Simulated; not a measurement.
Input:

Mg₂Si (antifluorite type, space group Fm-3m)

```
Mg2Si
1.0
    0.00000     6.36484     6.36484
    3.18242     3.18242     6.36484
    3.18242     3.18242     0.00000
Si Mg
2 4
Direct
  0.00000   0.00000   0.00000
  0.50000   0.00000   0.00000
  0.00000   0.25000   0.25000
  0.50000   0.25000   0.25000
  0.00000   0.75000   0.75000
  0.50000   0.75000   0.75000
```

The atoms are displaced by Q × the pattern below (from a DFPT mode at X = (0.5, 0.5, 0.0), largest move 1; Q in Å), at fixed cell. (q is in reciprocal vectors of the primitive cell; the cell shown is doubled to hold the pattern.)

```csv
atom,x,y,z
Mg3,0.000,0.000,-1.000
Mg4,0.000,0.000,1.000
Mg5,0.000,0.000,-1.000
Mg6,0.000,0.000,1.000
```

Atoms not listed stay in place.

Calculation: PBE (plane waves to 420 eV, PAW, scalar-relativistic). k mesh 9×9×9 (Γ-centred), Fermi-Dirac smearing 0.05 eV. The energy includes the smearing's −TS. Mg2Si was relaxed with its symmetry unable to fall. ΔE is measured from the undisplaced structure.

The scan covers Q from -0.180 to 0.180 Å in 13 points.

Problem. Which space group does the distorted structure have?

Solution. P4_2/nmc (No. 137), lowered from Fm-3m.

Problem. What is the energy change at Q = 0.180 Å?

Solution. 132.1 meV/cell.

Problem. What harmonic wavenumber does the curvature at Q = 0 give?

Solution. 151 cm⁻¹.

(A displaced cell: forces are minus the slopes of the energy, force constants its curvatures, and phonons follow from these.)
